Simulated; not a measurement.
Polymorphs of Ta, each relaxed with plane-wave PAW PBEsol:

A: bcc (W type) (Im-3m)
a = b = c = 3.2814 Å, α = β = γ = 90.00°

| atom | site | symmetry | x | y | z |
|---|---|---|---|---|---|
| Ta | 2a | m-3m | 0.0000 | 0.0000 | 0.0000 |

B: diamond (Fd-3m)
a = 6.001 Å, b = 6.001 Å, c = 6.001 Å, α = 90.00°, β = 90.00°, γ = 90.00°

```json
[
 {"atom": "Ta", "site": "8b", "symmetry": "-43m", "x": "0.5000", "y": "0.5000", "z": "0.5000"}
]
```

Task: Put the candidates in order of energy per atom at 0 K, lowest first, for PBEsol.

Result: A (+0 meV/atom), B (+3038 meV/atom)

Typed or built starts, not in the databases checked: B. Not the usual ambient phase: B. Unstable at this level: B. All cells were relaxed under the symmetry of their starts (and spin orders); stability against distortions was not tested throughout. Rows with no word on spin ran without spin polarisation. Spin–orbit coupling is left out wherever it is not named.

Energies hold the estimated change up to a 700 eV cutoff; steps of a few meV lie near the error of the meshes.

Potentials: the earlier of the program's two PAW sets. The files were generated under PBE; for other functionals the program regenerates the frozen cores, and for LDA and PBEsol the local potential too.
